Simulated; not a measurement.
Al₃SiCN₃:
```cif
data_CAl3N3Si
_chemical_formula_sum 'Al3 N3 Si1 C1'
_space_group_name_H-M_alt 'P 1'
_space_group_IT_number 1
_cell_length_a 3.12632
_cell_length_b 3.12632
_cell_length_c 9.98640
_cell_angle_alpha 90.000
_cell_angle_beta 90.000
_cell_angle_gamma 120.000
loop_
_space_group_symop_operation_xyz
  'x, y, z'
loop_
_atom_site_label
_atom_site_type_symbol
_atom_site_fract_x
_atom_site_fract_y
_atom_site_fract_z
_atom_site_occupancy
Al1 Al 0.66667 0.33333 0.99942 1
N1 N 0.66667 0.33333 0.19504 1
Al2 Al 0.00000 0.00000 0.24534 1
N2 N 0.00000 0.00000 0.44049 1
Al3 Al 0.66667 0.33333 0.49045 1
N3 N 0.66667 0.33333 0.68753 1
Si1 Si 0.00000 0.00000 0.76159 1
C1 C 0.00000 0.00000 0.93465 1
```

Relaxed with PBEsol.

Problem. Decompose the optical modes at the zone centre into irreducible representations, and say which are infrared and Raman allowed.

Solution. Point group 3m: Γ_opt = 7A1 + 7E. Infrared: A1, E. Raman: A1, E.

Problem. Assign frequencies (DFPT, plane-wave PAW PBEsol; without the LO–TO term).

Solution. E 166, E 176, E 235, A1 317, A1 354, E 423, A1 516, A1 587, E 698, A1 702, E 704, E 742, A1 775, A1 1039 cm⁻¹.

Space group P3m1. The start of the workflow was typed in or built on a structure type; neither database checked (COD, Materials Project) lists it. Its standing as an ambient phase is unchecked. The cell was relaxed with PBEsol under the symmetry of its start; whether a distortion lowers the energy is not shown.

Potentials: the earlier of the program's two PAW sets. The files were generated under PBE; for other functionals the program regenerates the frozen cores, and for LDA and PBEsol the local potential too.
